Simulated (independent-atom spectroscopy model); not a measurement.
Angle-resolved photoemission from 0.96 nm InSb on GaN

Calculated: angle-resolved photoelectron peak ratio of a uniform film on a substrate, with effective attenuation lengths from TPP-2M inelastic mean free paths (nominal band gaps) corrected for elastic scattering by the single-scattering albedo, Dirac-Hartree-Slater cross sections, magic-angle geometry in the dipole approximation. Angles are from the surface normal. Film InSb (5.34 g/cm³) on GaN (6.15 g/cm³), photon energy 1486.7 eV, peaks Sb 3d5/2 (film) and Ga 2p3/2 (substrate).

Attenuation lengths: 1.98 nm for the film peak in the film, 0.963 nm for the substrate peak in the film and 0.707 nm in the substrate.

The ratio is R = R∞·[1 − exp(−d/(L_f cos θ))]/exp(−d/(L_s cos θ)), with L_f and L_s the first two lengths and R∞ = 0.6502 the ratio of the bulk signals, which holds the third.

```tsv
emission angle (°)	film/substrate ratio
0	0.676
10	0.695
20	0.757
30	0.881
40	1.12
45	1.32
50	1.62
55	2.11
```
